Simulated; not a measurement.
A starting guess for SiW:

```
CELL_PARAMETERS angstrom
      3.09211     0.00000     0.00000
      0.00000     3.09211     0.00000
      0.00000     0.00000     3.09211
ATOMIC_POSITIONS crystal
  W  0.00000 0.00000 0.00000
  Si 0.50000 0.50000 0.50000
```

**Question.** What pressure does plane-wave PAW PBE find here?

**Answer.** -7.6 GPa.

**Question.** Cell and atoms are relaxed under the start's symmetry. What changes?

**Answer.** The volume shrinks by 3.4 % and the energy changes by -13 meV/atom; space group Pm-3m. Structure at the end of this first relaxation, on a coarse k-mesh:
```
CELL_PARAMETERS angstrom
      3.05623     0.00000     0.00000
      0.00000     3.05623     0.00000
      0.00000     0.00000     3.05623
ATOMIC_POSITIONS crystal
  W  0.00000 0.00000 0.00000
  Si 0.50000 0.50000 0.50000
```

The cell is a constructed one: a structure type filled with these elements; neither database checked (COD, Materials Project) lists it. Its standing as an ambient phase is unchecked. The PBE relaxation kept the symmetry of its start; its stability against distortions is not shown here. The run is not spin-polarised. Spin–orbit coupling is left out wherever it is not named.

Potentials: the later of the program's two PAW sets.
